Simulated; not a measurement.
Input file for the program:

Input:
```yaml
crystal:
  lattice:
    - [4.318821914, 0.0, 0.0]
    - [0.0, 4.318821914, 0.0]
    - [0.0, 0.0, 5.8228231836]
  atoms:
    - { symbol: La, position: [0.0, 0.0, 0.0] }
    - { symbol: Mg, position: [0.0, 0.5, 0.5] }
    - { symbol: Mg, position: [0.5, 0.0, 0.5] }
    - { symbol: Si, position: [0.5, 0.5, 0.1987010121] }
    - { symbol: Si, position: [0.5, 0.5, 0.8012989879] }
kpoints:
  mp_grid: { grid: [10, 10, 7] }
  band_path:
    path:
      - [[0.0, 0.0, 0.0], [0.0, 0.5, 0.0], [0.5, 0.5, 0.0], [0.0, 0.0, 0.0], [0.0, 0.0, 0.5], [0.0, 0.5, 0.5], [0.5, 0.5, 0.5], [0.0, 0.0, 0.5]]  # Γ-X-M-Γ-Z-R-A-Z
      - [[0.0, 0.5, 0.0], [0.0, 0.5, 0.5]]  # X-R
      - [[0.5, 0.5, 0.0], [0.5, 0.5, 0.5]]  # M-A
    npoints: 12
hamiltonian:
  xc: r2scan
  pseudopotentials: { paw: { folder: ./paw }, kind: paw }
scf:
  n_extra_bands: 10
  convergence: { dr2_threshold: 0.0000000001 }
  occupations: { method: gaussian, width: 0.05 }
checkpoint: { write: metal.run }
output:
  forces: true
  stress: true
  eigenvalues: true
  cutoff_correction: 700 eV
  dos:
    e_range: [-15.0, 12.0]
    de: 0.05
    nscf_kmesh: { grid: [14, 14, 11] }
    projected: { site_lists: { cell: [La, Mg, Si] } }
```

Output (shortened):

```
La: projections on atomic orbitals take those of the free atom [Kr 4d10] 4f0 5s2 5p6 5d1 6s2, of charge +0.00 (hamiltonian.pseudopotentials.projection_atoms) …
Pseudopotential: La, paw, valence charge 11
Pseudopotential: Mg, paw, valence charge 10
Pseudopotential: Si, paw, valence charge 4
Functional definition: r2SCAN
Crystal: 5 atoms, lattice volume = 108.609 Å³
Basis set: ecut = 500 eV, 2773 PW (Γ), exchange–correlation on 128×128×180 points (64 copies of the dense FFT grid, shifted against one another)
Bands: 30, of which v1, the nominal top of the filled ones, is band 20 counted from 1 (19 counted from 0)
Symmetry: 16 space group operations
Space group: P4/mmm (ITA 123), of the structure as read, at distance tolerance 4.8e-5 Å
k-points: 84 of 700
SCF iter   1: F=—  HF=-11398.443272 eV  |F-HF|=—  |Δ(HF+E_count)|=         —  Δρ=2.37e-2  dr2=1.50e0  dr2_τ=1.76e-2  ethr=3.10e-3  ⟨swp⟩=6.4  Hψ=11932  notcnv=0  defer=1
preconditioner: auto → Kerker (q_TF=auto, 2.300 Å⁻¹)
SCF iter   2: F=—  HF=-11398.520814 eV  |F-HF|=—  |Δ(HF+E_count)|=   7.75e-2  Δρ=1.64e-2  dr2=7.42e-1  dr2_τ=2.16e-3  ethr=3.10e-3  ⟨swp⟩=2.0  Hψ=3858  notcnv=0  defer=198
SCF iter   3: F=—  HF=-11398.442614 eV  |F-HF|=—  |Δ(HF+E_count)|=   7.82e-2  Δρ=3.05e-3  dr2=1.34e-2  dr2_τ=3.31e-4  ethr=1.90e-3  ⟨swp⟩=2.8  Hψ=3764  notcnv=0  defer=198
SCF iter   4: F=—  HF=-11398.443550 eV  |F-HF|=—  |Δ(HF+E_count)|=   9.36e-4  Δρ=1.16e-3  dr2=2.26e-3  dr2_τ=3.68e-5  ethr=3.43e-5  ⟨swp⟩=2.2  Hψ=4418  notcnv=0  defer=199
SCF iter   5: F=—  HF=-11398.443557 eV  |F-HF|=—  |Δ(HF+E_count)|=   7.59e-6  Δρ=2.10e-4  dr2=7.40e-5  dr2_τ=1.43e-6  ethr=5.79e-6  ⟨swp⟩=2.0  Hψ=3110  notcnv=0  defer=199
SCF iter   6: F=—  HF=-11398.443567 eV  |F-HF|=—  |Δ(HF+E_count)|=   9.56e-6  Δρ=6.48e-5  dr2=8.79e-6  dr2_τ=8.15e-8  ethr=1.90e-7  ⟨swp⟩=2.5  Hψ=3545  notcnv=0  defer=199
SCF iter   7: F=—  HF=-11398.443568 eV  |F-HF|=—  |Δ(HF+E_count)|=   7.93e-7  Δρ=9.64e-6  dr2=1.58e-7  dr2_τ=6.87e-9  ethr=2.25e-8  ⟨swp⟩=2.0  Hψ=2999  notcnv=0  defer=199
SCF iter   8: F=—  HF=-11398.443568 eV  |F-HF|=—  |Δ(HF+E_count)|=   7.54e-7  Δρ=3.05e-6  dr2=1.57e-8  dr2_τ=1.70e-10  ethr=4.06e-10  ⟨swp⟩=2.0  Hψ=3385  notcnv=0  defer=199
SCF iter  10: F=-11398.443568 eV  HF=-11398.443568 eV  |F-HF|=2.18e-11  |Δ(HF+E_count)|=  2.89e-10  Δρ=2.03e-7  dr2=6.67e-11  dr2_τ=1.32e-12  ethr=1.00e-12  ⟨swp⟩=11.7  Hψ=11996  notcnv=0
SCF 1 converged in 10 iterations: F = -11398.443568 eV  dr2 = 6.67e-11
NSCF: frozen V_eff on 111 k-points
NSCF: frozen V_eff on 216 k-points
SCF converged after 10 iterations
Free energy (F): -11398.443568 eV
Harris-Foulkes:  -11398.443568 eV  (|F-HF|=2.18e-11)
Internal energy: -11398.441935 eV  (E = F + TS)
E sigma→0 (E₀):  -11398.442751 eV
Entropy (-TS):   -0.001634 eV (-0.327 meV/atom)
Estimated correction to a cutoff of 700 eV: -0.005922 eV
Fermi energy:    8.821116 eV
--- Per-component energies (eV) ---
  E_band       = -727.934112
  E_kinetic    = 404.780210
  E_local      = -3873.852233  (includes V_loc(G=0)·N_el)
  E_nonlocal   = 520.896804
  E_hartree    = 1363.275281
  E_xc         = -289.694893
  E_vxc        = -329.685674  (∫ρ·V_xc dr)
  E_paw        = -7084.221786  (= ΣΔE_a)
  E_vpaw       = -192.643889  (= ΣTr[D̂ρ^β])
  E_aug_tail   = -0.000022  (compensation charges beyond the density's cutoff)
  E_vtau       = 16.020051  (kinetic-family band-sum trace: ∫τ·v_τ [+ j·A + Jᵃ·Aᵃ] dr)
  E_ewald      = -2439.488236
  E_core_change = -0.137059  (= ΣΔE_core)
  E_smearing   = -0.001634  (= −TS)
  E_closure    =  0.000000  (closes the sum)
  Σ components = -11398.443568   (vs F -11398.443568, Δ=0.00e0)
  [band-id]    e_kinetic+e_local+e_nonlocal+2·e_hartree+e_vxc+e_vpaw+e_augmentation_tail+e_vtau = -727.934192   (vs E_band -727.934112, Δ=-8.03e-5)
--- Forces (eV/Å), atoms counted from 1 ---
  atom   1  La     0.00000000     0.00000000     0.00000000
  atom   2  Mg     0.00000000     0.00000000     0.00000000
  atom   3  Mg     0.00000000     0.00000000     0.00000000
  atom   4  Si     0.00000000     0.00000000     0.00007075
  atom   5  Si     0.00000000     0.00000000    -0.00007075
  max |Σ_I F_I| component: 0.0 eV/Å
--- Stress (GPa, compression-positive) ---
        0.004548       0.000000       0.000000
        0.000000       0.004548       0.000000
        0.000000       0.000000      -0.001559
  P = ⅓ Tr σ = 0.0025 GPa (0.025 kbar)
--- Band table (eV; the first three rows and the last of 84) ---
  k-point 0: bands = ["-69.8975", "-69.8938", "-35.0179", "-35.0179", "-34.9879", "-34.9879", "-34.9810", "-34.9749", "-25.0518", "-8.4168", "-8.2763", "-8.2763", "-1.6101", "2.7146", "3.1172", "7.0474", "7.0474", "7.9148", "8.6572", "8.6828", "8.6828", …
  k-point 1: bands = ["-69.8975", "-69.8938", "-35.0178", "-35.0178", "-34.9879", "-34.9879", "-34.9810", "-34.9749", "-25.0517", "-8.4217", "-8.2761", "-8.2761", "-1.5250", "1.8783", "4.0669", "7.0836", "7.0836", "7.9539", "8.5114", "8.5114", "8.8140", …
  k-point 2: bands = ["-69.8975", "-69.8938", "-35.0178", "-35.0178", "-34.9879", "-34.9879", "-34.9810", "-34.9749", "-25.0515", "-8.4325", "-8.2758", "-8.2758", "-1.2898", "1.0242", "5.2612", "7.1882", "7.1882", "8.0500", "8.1672", "8.1672", "9.1141", …
  k-point 83: bands = ["-69.8956", "-69.8956", "-35.0260", "-35.0131", "-34.9943", "-34.9800", "-34.9779", "-34.9779", "-25.0235", "-8.5009", "-8.5009", "-8.3479", "-0.5018", "1.6577", "4.9006", "4.9006", "6.3832", "6.3832", "7.6964", "7.8089", "10.2726", …
```

Cost: very roughly 2.4 core-minutes on shared cores.

The workflow started from a Materials Project entry (that database holds measured and hypothetical structures alike); the Crystallography Open Database copy checked does not list it. Its standing as an ambient phase is unchecked. Symmetry was held in the r²SCAN relaxation; whether a distortion lowers the energy is not shown. Scalar-relativistic: spin–orbit coupling is off unless named, which matters more the heavier the elements.

Potentials: the earlier of the program's two PAW sets. The files were generated under PBE; for other functionals the program regenerates the frozen cores, and for LDA and PBEsol the local potential too.

The program is a plane-wave DFT code.
